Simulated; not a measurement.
Data:

hypothetical Pd (diamond), conventional cell a = b = c = 5.685 Å, α = β = γ = 90.00°. The calculation uses the primitive cell of 2 atoms, to which meshes and values per cell refer.

E(V) scan at fixed shape, V₀ the volume above. Symmetry pins the atoms to their sites.

Computed with PBEsol (plane waves to 420 eV, PAW, scalar-relativistic). k mesh 14×14×14 (Γ-centred), Fermi-Dirac smearing 0.05 eV. E stands for the smeared free energy. Compression counts positive. Pd is run without spin polarisation. Pd was placed on the diamond prototype; in this space group it isn't among the measured cells at hand, so it is a hypothetical phase, unless it forms under other conditions; the measured ambient cells at hand have space group No. 225. Pd was relaxed with its symmetry unable to fall. The zero of ΔE is the relaxed starting cell.

The scan covers V/V₀ from 0.940 to 1.060 in 11 points.

Task: What is ΔE at V/V₀ = 1.060?

Result: 19 meV/atom.

Task: What pressure does the cell carry at V/V₀ = 0.940?

Result: 6.1 GPa.

Task: What is ΔE at V/V₀ = 0.940?

Result: 25 meV/atom.

(Under strain, the slope of the energy per volume gives the stress and its curvature an elastic modulus.)
